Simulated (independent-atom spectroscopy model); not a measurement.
**Electron backscattering and penetration of LaYMg₁₄**

Material: LaYMg₁₄, density 2.361 g/cm³ (from a DFT-relaxed cell). Monte Carlo simulation with 6000 electron tracks, free-atom Dirac elastic cross sections and the Joy-Luo stopping power; no straggling, secondaries or channelling.

Input settings:

```yaml
task: "sem"
elements: ["La", "Y", "Mg"]
counts: [1, 1, 14]
density: 2.361   # g/cm^3
beam_energy: [7, 20, 50]   # keV
tilt: 0   # deg
```

Beam tilt 0° from the normal.

```csv
beam (keV),backscatter coefficient,mean exit energy / beam energy,depth holding 99 % of tracks (nm),median deposition depth (nm),radius holding 90 % of exits (nm)
7,0.24,0.66,670,220,380
20,0.25,0.67,3800,1300,2200
50,0.25,0.66,18000,6000,11000
```

Run: 2.6 s of CPU time on 1 thread of Intel(R) Xeon(R) Processor @ 2.60GHz (shared host), peak memory 0.87 GiB.
